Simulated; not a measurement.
**Fields on a plane of VN (rock salt)**

```xyz
2
Lattice="0.0000 2.0524 2.0524 2.0524 0.0000 2.0524 2.0524 2.0524 0.0000" Properties=species:S:1:pos:R:3 pbc="T T T"
N      0.0000     0.0000     0.0000
V      2.0524     2.0524     2.0524
```

The slice is a {111} plane (indices of the conventional cell) through the point (0.000, 0.000, 0.000) (fractional), spanned by u = [100] and v = [-1 2 0] in vectors of this cell: u (2.90 Å) and v (5.03 Å, at 90° to u). It covers one period; positions are fractions (u, v).

Atoms on it: N at (0.00, 0.00); N at (0.50, 0.50).

These are r2SCAN (plane waves to 500 eV, PAW, scalar-relativistic) values and carry that method's errors. k mesh 19×19×19. Near the nuclei the fields are pseudised (PAW); where an atom keeps semicore shells as valence, they peak there. Relaxed VN ends ferromagnetic. The PAW data are the program's earlier set. VN was relaxed with its symmetry unable to fall. The magnetic order is the one the run started from; other orders were not tried.

```
v \ u  0.00  0.14  0.29  0.43  0.57  0.71  0.86
-----  ----  ----  ----  ----  ----  ----  ----
0.88      x     x   9.8   8.7   8.7   9.8     x
0.75    9.2   9.8  10.1   9.4   9.4  10.1   9.8
0.62    8.3   9.4     x     x     x     x   9.4
0.50   10.1  10.1     x     x     x     x  10.1
0.38    8.3   9.4     x     x     x     x   9.4
0.25    9.2   9.8  10.1   9.4   9.4  10.1   9.8
0.12      x     x   9.8   8.7   8.7   9.8     x
0.00      x     x     x  10.2  10.2     x     x
```

Values: electrostatic potential energy of an electron, from the cell's mean, in eV. Points within 0.9 Å of a nucleus are blanked (x), as the pseudised field means little there. The zero, the cell's mean, hangs on the PAW cores.

```
|xxxx8899885511001155889988xx|
|7788999977331100113377999988|
|9999998855110000001155889999|
|9988775522000000000022557788|
|5544442211000000000011224444|
|1111111111111111111111111111|
|0000001122444455444422110000|
|0000002255778899887755220000|
|0000115588999999999988551100|
|0011337799998877889999773311|
|001155889988xxxxxx8899885511|
|112255999977xxxxxx7799995522|
|001155889988xxxxxx8899885511|
|0011337799998877889999773311|
|0000115588999999999988551100|
|0000002255778899887755220000|
|0000001122444455444422110000|
|1111111111111111111111111111|
|5544442211000000000011224444|
|9988775522000000000022557788|
|9999998855110000001155889999|
|7788999977331100113377999988|
|xxxx8899885511001155889988xx|
|xxxx7799995522112255999977xx|
```
Scale: ten equal steps from 0.08 (start of '0') to 0.81 (end of '9'), in the order '0123456789'. Values: ELF of the down spins. The map has 14 points along u (two characters each, u = 0 at the left) and 24 along v (v = 0 in the bottom row). Points within 0.4 Å of a nucleus are blanked (x), as the pseudised field means little there.
